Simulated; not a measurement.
Starting cell, GeTe (alpha-GeTe type, space group R3m):

```yaml
crystal:
  lattice:
    - [4.22663, 2.44024, 7.27983]
    - [-2.11331, 1.22012, 3.63992]
    - [0.00000, -2.44024, 3.63992]
  atoms:
    - { symbol: Ge, position: [0.11712, 0.23423, 0.23423] }
    - { symbol: Ge, position: [0.61712, 0.23423, 0.23423] }
    - { symbol: Te, position: [0.38288, 0.76577, 0.76577] }
    - { symbol: Te, position: [0.88288, 0.76577, 0.76577] }
```

In each cell atom 3 (Te, nearest neighbour Ge at 2.852 Å; its periodic images, 4.2 Å or more away, move with it) moves by s·(0.577, 0.577, 0.577) (along Cartesian [111]), the rest being held.

The numbers are results of PBE (plane waves to 420 eV, PAW, scalar-relativistic), not measurements. k mesh 4×8×8 (Γ-centred), Fermi-Dirac smearing 0.05 eV. The energy includes the smearing's −TS. GeTe was relaxed with its symmetry unable to fall. Spin-orbit coupling is left out, though Te is heavy. ΔE is measured from the undisplaced structure.

```
s (Å)   ΔE (meV/cell)
------  -------------
-0.570            507
-0.456            337
-0.342            200
-0.228             95
-0.114             26
0.000               0
0.114              27
0.228             119
0.342             285
0.456             538
0.570             888
```

Problem. What force constant k = d²E/ds² at s = 0 does the table give?

Solution. 4.1 eV/Å². It is the second difference of the nearest points, corrected with the next pair.

Problem. With k = 4.07 eV/Å² from the forces, is the well harmonic out to s = 0.570 Å?

Solution. ½ks² = 661 meV/cell against the computed 888 meV/cell, so the well is stiffer than harmonic there.

(For displaced atoms, the force is minus the slope of the energy, and its curvature is a force constant, which sets phonon frequencies.)
